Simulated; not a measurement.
Monolayer ScGe2N4 (MA2Z4 (octahedral core, outer Z over the far inner Z)-type, P-3m1 in the vacuum cell, 7 atoms) under equal strain ε along x and y, atoms relaxed, DFT-PBE with PAW potentials. Strained cells keep size and symmetry, so buckling is not allowed; words on stability below refer to the unstrained layer.

```
ε (%)  tension xx (N/m)
-----  ----------------
-4                    ?
-2                -9.38
0                  0.00
2                  7.25
4                 12.67
```

Fit the shown tensions and predict the withheld one.

A parabola gives σ = -0.05 + 416.5ε + (-2475)ε² N/m, whose slope estimates C11 + C12. At ε = -0.04 that is -20.67 N/m. The run itself gave -20.54 N/m.

The layer was typed in or built on a layer type; whether it exists free-standing was not checked. The cell was relaxed with PBE under the symmetry of its start; its stability against distortions is not shown here. The workflow began spin-polarised and lost its moments. The tensions are for the layer without moments; magnetic order in larger cells was not tried.

Potentials: the later of the program's two PAW sets.
